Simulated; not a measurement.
**LuZn₃ (AuCu3-type structure)**

Level of theory: DFT, PBE, scalar-relativistic, no spin polarisation; plane waves to 420 eV with PAW datasets, Γ-centred 8×8×8 mesh, 0.05 eV Gaussian smearing. The datasets are the program's generated set soft_2.

```xyz
4
Lattice="4.1939 0.0000 0.0000 0.0000 4.1939 0.0000 0.0000 0.0000 4.1939" Properties=species:S:1:pos:R:3 pbc="T T T"
Lu    0.0000    0.0000    0.0000
Zn    0.0000    2.0969    2.0969
Zn    2.0969    2.0969    0.0000
Zn    2.0969    0.0000    2.0969
```

The start was a prototype's sites filled with these elements, not a measured cell.

The cell is relaxed to zero pressure at this level.

The cell has space group Pm-3m (read at 0.01 Å). In it the stress is -0.01, -0.01, -0.01, 0.00, 0.00, 0.00 GPa and the largest force component 0.000 eV/Å. Each change below starts from this cell, without further relaxation. Stress is in GPa, positive in compression, in the order xx, yy, zz, yz, xz, xy; energies are counted from the cell above and are free energies with the smearing's entropy, which match forces and stress in a metal.

Problem. What happens when atom 2 (Zn) is moved by 0.12 Å along x?

Solution. The energy changes by 7.7 meV per cell, and the force on it along the shift is -0.130 eV/Å (−F/u = 1.08 eV/Å²). Stress: 0.04, 0.08, 0.08, 0.00, 0.00, 0.00.
```tsv
atom	Fx (eV/Å)	Fy	Fz
Lu1	0.052	0.000	0.000
Zn2	-0.130	0.000	0.000
Zn3	0.039	0.000	0.000
Zn4	0.039	0.000	0.000
```
In a harmonic crystal the energy would rise by −½F·u = ½ × 1.08 × 0.12² eV = 7.8 meV, which matches.

Problem. What happens when atom 1 (Lu) is moved by 0.02 Å along z?

Solution. The energy changes by 1.4 meV per cell, and the force on it along the shift is -0.140 eV/Å (−F/u = 7.01 eV/Å²). Stress: 0.00, 0.00, 0.00, 0.00, 0.00, 0.00.
| atom | Fx (eV/Å) | Fy | Fz |
| --- | --- | --- | --- |
| Lu1 | 0.000 | 0.000 | -0.140 |
| Zn2 | 0.000 | 0.000 | 0.066 |
| Zn3 | 0.000 | 0.000 | 0.009 |
| Zn4 | 0.000 | 0.000 | 0.066 |
In a harmonic crystal the energy would rise by −½F·u = ½ × 7.01 × 0.02² eV = 1.4 meV, which matches.

Problem. What stress follows from an engineering strain of 2 % in xx, atoms carried along?

Solution. -1.15, -1.35, -1.35, 0.00, 0.00, 0.00 GPa; the energy changes by 5.8 meV per cell.
The change of the stress over the strain gives a clamped-atom stiffness of about 57 GPa for this component, a secant value that lies under the elastic constant in tension and over it in compression, by several per cent for each per cent of strain.
In a harmonic crystal the energy would rise by V(½Cε² − σ₀ε), with σ₀ the stress of the unstrained cell, = 5.3 meV, close to the run's value; the rest has the sign of the anharmonic part, which a secant stiffness overstates.

Problem. A single strain component, atoms carried along, gave the stress -1.35, -1.15, -1.35, 0.00, 0.00, 0.00. Which component, and about how large?

Solution. An engineering strain of 2 % in yy; the energy changes by 5.8 meV per cell.

Problem. All atoms and the cell are disturbed at random:
```
CELL_PARAMETERS angstrom
4.27278 -0.01189 0.01159
-0.01189 4.22074 0.03383
0.01159 0.03383 4.17535
ATOMIC_POSITIONS crystal
Lu 0.00103 0.99527 0.98854
Zn 0.00022 0.49964 0.51257
Zn 0.49748 0.49554 0.99702
Zn 0.50127 0.00955 0.50187
```
Give the energy change, the stress and the forces.

Solution. 32.8 meV per cell; stress -1.20, -1.26, -1.05, -0.53, -0.19, 0.21 GPa.
| atom | Fx (eV/Å) | Fy | Fz |
| --- | --- | --- | --- |
| Lu1 | -0.046 | 0.061 | 0.507 |
| Zn2 | 0.001 | -0.022 | -0.330 |
| Zn3 | 0.042 | 0.012 | -0.003 |
| Zn4 | 0.003 | -0.051 | -0.174 |

Problem. All atoms and the cell are disturbed at random:
```
CELL_PARAMETERS angstrom
4.23880 0.02086 0.01067
0.02086 4.22221 -0.03366
0.01067 -0.03366 4.19289
ATOMIC_POSITIONS crystal
Lu 0.00204 0.99245 0.00501
Zn 0.00307 0.50072 0.49460
Zn 0.49807 0.49656 0.00033
Zn 0.49682 0.01027 0.50006
```
Give the energy change, the stress and the forces.

Solution. 16.7 meV per cell; stress -1.10, -1.06, -0.95, 0.51, -0.14, -0.37 GPa.
```tsv
atom	Fx (eV/Å)	Fy	Fz
Lu1	-0.117	0.188	-0.202
Zn2	-0.019	-0.086	0.131
Zn3	0.062	-0.040	0.008
Zn4	0.073	-0.062	0.063
```

No spin–orbit coupling, a notable omission for heavy elements.

Timing: 7 timed runs behind this (PBE single point; inputs of 4 atoms) needed 7.5 to 52 s of wall time each (median 21 s), on 2 threads of Arm Neoverse V2. Launch command: `dft run input.yaml --threads 2 --pin off --max-ram 2662MiB --backend cpu --events-out ev --progress --plain --runs-dir out`. The hosts were shared with other jobs. The program was a development build.
